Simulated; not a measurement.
Crystals of one structure type (hcp (Mg type)), relaxed and computed with an electronic-structure code at the r²SCAN level (PAW).

| crystal | a (Å) | V (Å³/atom) |
|---|---|---|
| Be | 2.261 | 7.90 |
| Sc | 3.331 | 24.95 |
| Tc | 2.737 | 14.21 |
| Ru | … | … |
| Lu | 3.504 | 29.00 |
| Hf | 3.198 | 22.35 |
| Os | 2.738 | 14.02 |
| Tl | 3.523 | 30.08 |

**Question.** Some entries are withheld; supply them.

**Answer.** 
- Ru, a (Å): 2.705
- Ru, V (Å³/atom): 13.51

All cells were relaxed under the symmetry of their starts (and spin orders); stability against distortions was not tested throughout. Rows with no word on spin ran without spin polarisation. Spin–orbit coupling is left out wherever it is not named.

Potentials: the earlier of the program's two PAW sets.
